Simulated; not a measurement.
Unnamed-code input:

Unnamed-code input:
```yaml
crystal:
  lattice:
    - [-3.4772642203, 3.4772642203, 3.4772642203]
    - [3.4772642203, -3.4772642203, 3.4772642203]
    - [3.4772642203, 3.4772642203, -3.4772642203]
  atoms:
    - { symbol: Sb, position: [0.7109276893, 0.0, 0.0] }
    - { symbol: Sb, position: [0.0, 0.7109276893, 0.0] }
    - { symbol: Sb, position: [0.0, 0.0, 0.7109276893] }
    - { symbol: Sb, position: [0.2890723107, 0.2890723107, 0.2890723107] }
kpoints:
  mp_grid: { grid: [6, 6, 6] }
  band_path:
    path:
      - [[0.0, 0.0, 0.0], [0.5, -0.5, 0.5], [0.0, 0.0, 0.5], [0.0, 0.0, 0.0], [0.25, 0.25, 0.25], [0.5, -0.5, 0.5]]  # Γ-H-N-Γ-P-H
      - [[0.25, 0.25, 0.25], [0.0, 0.0, 0.5]]  # P-N
      - [VBM, CBM]
    npoints: 18
hamiltonian:
  xc: r2scan
  dispersion: d4
  pseudopotentials: { paw: { folder: ./paw }, kind: paw }
scf:
  n_extra_bands: 8
  convergence: { dr2_threshold: 0.0000000001 }
  occupations: { method: fixed }
checkpoint: { write: static.run }
output:
  forces: true
  stress: true
  eigenvalues: true
  cutoff_correction: 700 eV
  dos:
    e_range: [-15.0, 12.0]
    de: 0.05
    nscf_kmesh: { grid: [9, 9, 9] }
    projected: { site_lists: { cell: [Sb] } }
```

Output (shortened):

```
Pseudopotentials: kind: paw
Pseudopotential: Sb, paw, valence charge 15
Functional definition: r2SCAN
Crystal: 4 atoms, lattice volume = 168.180 Å³
Basis set: ecut = 500 eV, 4213 PW (Γ), exchange–correlation on 180×180×180 points (64 copies of the dense FFT grid, shifted against one another)
Bands: 38, of which v1, the nominal top of the filled ones, is band 30 counted from 1 (29 counted from 0)
Symmetry: 24 space group operations
Space group: I-43m (ITA 217), of the structure as read, at distance tolerance 5.5e-5 Å
k-points: 16 of 216 (time reversal used)
PAW frozen core: Sb, regenerated for the run's functional
Initial density: superposition of atomic densities (chi_scale 0.1, normalization cell)
Initial wavefunctions: pseudopotential atomic-orbital guess
Eigensolver: davidson
Functional: x = r2scan, c = r2scan; τ floored in thin density (d = 2e-4 eV/Å³)
iter 1 solved again at ethr=9.49e-4 eV; its pass at ethr=3.10e-3 eV (dr2=5.70e-1 eV) is discarded
SCF iter   1: F=—  HF=-25996.296226 eV  |F-HF|=—  |Δ(HF+E_count)|=         —  Δρ=1.47e-2  dr2=5.82e-1  dr2_τ=1.88e-2  ethr=9.49e-4  ⟨swp⟩=1.0  Hψ=2980  notcnv=0  defer=55
all-band conjugate gradients solve this SCF's bands
preconditioner: auto → Resta (q_TF=auto, 2.298 Å⁻¹)
SCF iter   2: F=—  HF=-25996.306951 eV  |F-HF|=—  |Δ(HF+E_count)|=   1.07e-2  Δρ=9.12e-3  dr2=1.62e-1  dr2_τ=1.92e-3  ethr=9.49e-4  ⟨swp⟩=2.8  Hψ=715  notcnv=0  defer=92
SCF iter   3: F=—  HF=-25996.325254 eV  |F-HF|=—  |Δ(HF+E_count)|=   1.83e-2  Δρ=1.68e-3  dr2=5.88e-3  dr2_τ=2.43e-4  ethr=2.69e-4  ⟨swp⟩=2.9  Hψ=766  notcnv=0  defer=93
SCF iter   4: F=—  HF=-25996.328197 eV  |F-HF|=—  |Δ(HF+E_count)|=   2.94e-3  Δρ=5.09e-4  dr2=4.14e-4  dr2_τ=5.69e-6  ethr=9.79e-6  ⟨swp⟩=3.0  Hψ=821  notcnv=0  defer=93
SCF iter   5: F=—  HF=-25996.328564 eV  |F-HF|=—  |Δ(HF+E_count)|=   3.67e-4  Δρ=8.23e-5  dr2=1.28e-5  dr2_τ=6.63e-7  ethr=6.90e-7  ⟨swp⟩=2.0  Hψ=769  notcnv=0  defer=93
SCF iter   6: F=—  HF=-25996.328572 eV  |F-HF|=—  |Δ(HF+E_count)|=   7.84e-6  Δρ=4.06e-5  dr2=2.13e-6  dr2_τ=6.98e-8  ethr=2.14e-8  ⟨swp⟩=2.0  Hψ=1054  notcnv=0  defer=63
SCF iter   7: F=—  HF=-25996.328616 eV  |F-HF|=—  |Δ(HF+E_count)|=   4.41e-5  Δρ=4.75e-6  dr2=5.40e-8  dr2_τ=1.26e-9  ethr=3.55e-9  ⟨swp⟩=3.0  Hψ=1093  notcnv=0  defer=36
SCF iter   8: F=—  HF=-25996.328616 eV  |F-HF|=—  |Δ(HF+E_count)|=   7.10e-8  Δρ=2.17e-6  dr2=7.58e-9  dr2_τ=2.76e-10  ethr=9.00e-11  ⟨swp⟩=2.0  Hψ=1053  notcnv=0  defer=36
SCF iter  10: F=-25996.328616 eV  HF=-25996.328616 eV  |F-HF|=3.64e-12  |Δ(HF+E_count)|=  1.46e-11  Δρ=1.08e-7  dr2=1.62e-11  dr2_τ=1.65e-13  ethr=1.00e-12  ⟨swp⟩=14.3  Hψ=3669  notcnv=0
SCF 1 converged in 10 iterations: F = -25996.328616 eV  dr2 = 1.62e-11
NSCF: frozen V_eff on 16 k-points
NSCF: frozen V_eff on 16 k-points
NSCF: frozen V_eff on 15 k-points
NSCF: frozen V_eff on 3 k-points
NSCF: frozen V_eff on 2 k-points
NSCF: frozen V_eff on 2 k-points
NSCF: frozen V_eff on 2 k-points
NSCF: frozen V_eff on 129 k-points
NSCF: frozen V_eff on 35 k-points
SCF converged after 10 iterations
Free energy (F): -25996.328616 eV
Harris-Foulkes:  -25996.328616 eV  (|F-HF|=3.64e-12)
Internal energy: -25996.328616 eV  (E = F + TS)
E sigma→0 (E₀):  -25996.328616 eV
Estimated correction to a cutoff of 700 eV: -0.002133 eV
Fermi energy:    4.964288 eV
--- Per-component energies (eV) ---
  E_band       = -943.487445
  E_kinetic    = 645.503832
  E_local      = -8206.011640  (includes V_loc(G=0)·N_el)
  E_nonlocal   = 1558.296140
  E_hartree    = 3443.642817
  E_xc         = -361.399079
  E_vxc        = -379.893771  (∫ρ·V_xc dr)
  E_paw        = -18264.087018  (= ΣΔE_a)
  E_vpaw       = -1471.878115  (= ΣTr[D̂ρ^β])
  E_aug_tail   = 0.000172  (compensation charges beyond the density's cutoff)
  E_vtau       = 23.210180  (kinetic-family band-sum trace: ∫τ·v_τ [+ j·A + Jᵃ·Aᵃ] dr)
  E_ewald      = -4813.802850
  E_disp       = -0.495216  (pairwise vdW)
  E_core_change = 2.024228  (= ΣΔE_core)
  E_smearing   =  0.000000  (= −TS)
  E_closure    =  0.000000  (closes the sum)
  Σ components = -25996.328616   (vs F -25996.328616, Δ=0.00e0)
  [band-id]    e_kinetic+e_local+e_nonlocal+2·e_hartree+e_vxc+e_vpaw+e_augmentation_tail+e_vtau = -943.487570   (vs E_band -943.487445, Δ=-1.25e-4)
--- Forces (eV/Å), atoms counted from 1 ---
  atom   1  Sb     0.00058158    -0.00058158    -0.00058158
  atom   2  Sb    -0.00058158     0.00058158    -0.00058158
  atom   3  Sb    -0.00058158    -0.00058158     0.00058158
  atom   4  Sb     0.00058158     0.00058158     0.00058158
  max |Σ_I F_I| component: 1.11e-16 eV/Å
--- Stress (GPa, compression-positive) ---
        0.002962       0.000000       0.000000
        0.000000       0.002962       0.000000
        0.000000       0.000000       0.002962
  P = ⅓ Tr σ = 0.0030 GPa (0.030 kbar)
  The stress holds the Pulay correction. Without it, at fixed plane waves, as pw.x and ABINIT print it: P = -0.0077 GPa
  The stress includes an estimate of the error left by incomplete SCF convergence (largest component 0.0000 GPa).
--- Band table (eV; the first three rows and the last of 16) ---
  k-point 0: bands = ["-24.1087", "-24.0400", "-24.0400", "-24.0400", "-24.0329", "-24.0329", "-23.9121", "-23.9121", "-23.9121", "-23.8669", "-23.8669", "-23.8669", "-23.8624", "-23.8624", "-23.8624", "-23.8598", "-23.8598", "-23.7982", "-23.7982", "-23.7982", "-7.0074", "-2.1257", "-2.1257", "-2.1257", "1.5746", "2.6935", "2.6935", "2.6935", "4.9643", "4.9643", "6.2567", "6.2567", "6.2567", "10.4846", "10.4846", "10.4846", "12.0975", "12.2126"]
  k-point 1: bands = ["-24.1097", "-24.0403", "-24.0400", "-24.0398", "-24.0330", "-24.0330", "-23.9123", "-23.9120", "-23.9117", "-23.8675", "-23.8668", "-23.8664", "-23.8634", "-23.8629", "-23.8627", "-23.8592", "-23.8591", "-23.7979", "-23.7976", "-23.7974", "-6.9482", "-2.3858", "-2.2349", "-2.1232", "1.6963", "2.5921", "2.8645", "3.1844", "4.5981", "4.7815", "6.5089", "6.6281", "6.9632", "9.3956", "10.1667", "10.2184", "12.1046", "12.2142"]
  k-point 2: bands = ["-24.1118", "-24.0410", "-24.0400", "-24.0393", "-24.0333", "-24.0333", "-23.9125", "-23.9116", "-23.9111", "-23.8686", "-23.8668", "-23.8661", "-23.8640", "-23.8637", "-23.8630", "-23.8582", "-23.8581", "-23.7974", "-23.7966", "-23.7959", "-6.8180", "-2.8582", "-2.4224", "-2.1185", "1.8135", "2.4212", "3.4673", "4.1382", "4.3959", "4.5578", "6.7505", "7.4964", "7.5362", "8.4357", "9.3120", "10.0329", "11.2752", "12.0695"]
  k-point 15: bands = ["-24.1170", "-24.0401", "-24.0401", "-24.0401", "-24.0340", "-24.0340", "-23.9114", "-23.9114", "-23.9114", "-23.8665", "-23.8665", "-23.8665", "-23.8661", "-23.8661", "-23.8661", "-23.8559", "-23.8559", "-23.7943", "-23.7943", "-23.7943", "-6.5261", "-2.8963", "-2.8963", "-2.8963", "2.9408", "2.9408", "3.3148", "4.3865", "4.3865", "4.3865", "7.5077", "7.5077", "7.5077", "9.5876", "9.5876", "9.5876", "10.3480", "13.1213"]
  band table: 38 of 38 bands, residual norms ≤ 1.0e-3 eV
```

Cost: around 100 core-seconds (rough) on shared cores.

The start of the workflow was typed in or built on a structure type; neither database checked (COD, Materials Project) lists it. It is not the phase usual at ambient conditions (space group No. 166). The r²SCAN+D4 relaxation kept the symmetry of its start; its stability against distortions is not shown here. The volume moved by 16 % from the start of the relaxation. Scalar-relativistic: spin–orbit coupling is off unless named, which matters more the heavier the elements.

Potentials: the earlier of the program's two PAW sets. The files were generated under PBE; for other functionals the program regenerates the frozen cores, and for LDA and PBEsol the local potential too.

The unnamed code is a plane-wave DFT program.
